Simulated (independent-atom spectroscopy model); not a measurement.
**X-ray reflectivity of C / Cr / La₂O₃ / Si**

Model calculation of the specular X-ray reflectivity by Parratt recursion with Névot-Croce roughness and Henke factors; no beam divergence or background; θ is the grazing angle of incidence, not 2θ. Photon energy 10000 eV; layers from the top.

| layer | density (g/cm³) | thickness (nm) | roughness of its top (nm) |
| --- | --- | --- | --- |
| C | 1.91 | 2.91 | 0.14 |
| Cr | 6.99 | 2.38 | 0.79 |
| La₂O₃ | 6.06 | 39.3 | 0.59 |
| Si | 2.33 | substrate | 0.92 |

(θ (°), log₁₀ R): (0.070, -0.01), (0.090, -0.01), (0.110, -0.02), (0.130, -0.02), (0.150, -0.03), (0.170, -0.04), (0.190, -0.05), (0.210, -0.07), (0.230, -0.10), (0.250, -0.17), (0.270, -0.40), (0.290, -0.63), (0.310, -1.01), (0.330, -1.02), (0.350, -1.27), (0.370, -1.56), (0.390, -1.42), (0.410, -1.70), (0.430, -2.06), (0.450, -1.84), (0.470, -1.96), (0.490, -2.47), (0.510, -2.41), (0.530, -2.26), (0.550, -2.54), (0.570, -3.11), (0.590, -2.82), (0.610, -2.71), (0.630, -3.02), (0.650, -3.67), (0.670, -3.28), (0.690, -3.08), (0.710, -3.29), (0.730, -3.87), (0.750, -3.65), (0.770, -3.32), (0.790, -3.38), (0.810, -3.77), (0.830, -3.77), (0.850, -3.45), (0.870, -3.44), (0.890, -3.71), (0.910, -3.81), (0.930, -3.56), (0.950, -3.54), (0.970, -3.76), (0.990, -3.88), (1.010, -3.71), (1.030, -3.69), (1.050, -3.88), (1.070, -4.03), (1.090, -3.91), (1.110, -3.89), (1.130, -4.08), (1.150, -4.24), (1.170, -4.16), (1.190, -4.15), (1.210, -4.34), (1.230, -4.50), (1.250, -4.44)

The reflectivity stays below one half from 0.27° on. Away from its ends the grid shows 12 minima deeper than 0.02 in log₁₀ R, and log₁₀ R is -4.4 at 1.25°. Above the critical angle this step would barely resolve the fastest fringes.
